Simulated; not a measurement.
W2CH2O2:
```yaml
crystal:
  lattice:
    - [2.87756, 0.00000, 0.00000]
    - [-1.43878, 2.49204, 0.00000]
    - [0.00000, 0.00000, 42.00000]
  atoms:
    - { symbol: H, position: [0.33333, 0.66667, 0.40924] }
    - { symbol: O, position: [0.33333, 0.66667, 0.43246] }
    - { symbol: W, position: [0.66667, 0.33333, 0.46767] }
    - { symbol: C, position: [0.00000, 0.00000, 0.50000] }
    - { symbol: W, position: [0.33333, 0.66667, 0.53233] }
    - { symbol: O, position: [0.66667, 0.33333, 0.56754] }
    - { symbol: H, position: [0.66667, 0.33333, 0.59076] }
```
Free-standing layer in the xy plane with vacuum along z and no interaction between images.

In-plane strain on the r²SCAN+D4-relaxed layer, atoms relaxed; r²SCAN+D4 in a plane-wave PAW code. Strained cells keep their symmetry and size, so buckling under compression is not allowed; words on stability below refer to the unstrained layer.

| strain x / y (%) | ΔE (meV/atom) | tension xx (N/m) | tension yy (N/m) | thickness (Å) | work function (eV) |
|---|---|---|---|---|---|
| -4 / -4 | (withheld) | (withheld) | (withheld) | (withheld) | (withheld) |
| -2 / -2 | 7.3 | -6.00 | -6.00 | 7.74 | 2.33 |
| -1 / 0 | 0.7 | -2.10 | -0.65 | 7.65 | 2.38 |
| 0 / 0 | 0.0 | -0.01 | -0.01 | 7.62 | 2.39 |
| 1 / 0 | 0.4 | 1.38 | 0.39 | 7.59 | 2.41 |
| 2 / 2 | (withheld) | (withheld) | (withheld) | (withheld) | (withheld) |
| 4 / 4 | 22.9 | 8.17 | 8.17 | 7.40 | 2.26 |

What belongs in the gaps?


- 2 / 2, ΔE (meV/atom): 5.7
- 2 / 2, tension xx (N/m): 4.67
- 2 / 2, tension yy (N/m): 4.67
- 2 / 2, thickness (Å): 7.50
- 2 / 2, work function (eV): 2.38
- -4 / -4, ΔE (meV/atom): 30.7
- -4 / -4, tension xx (N/m): -13.96
- -4 / -4, tension yy (N/m): -13.96
- -4 / -4, thickness (Å): 7.85
- -4 / -4, work function (eV): 2.21

Space group P-3m1 (M2XT2 MXene (fcc sites)-type). The layer was typed in or built on a layer type; whether it exists free-standing was not checked. The r²SCAN+D4 relaxation kept the symmetry of its start; whether a distortion lowers the energy is not shown. No spin polarisation was allowed. No Hubbard U is applied. Scalar-relativistic: spin–orbit coupling is off unless named, which matters more the heavier the elements.

Potentials: the later of the program's two PAW sets.
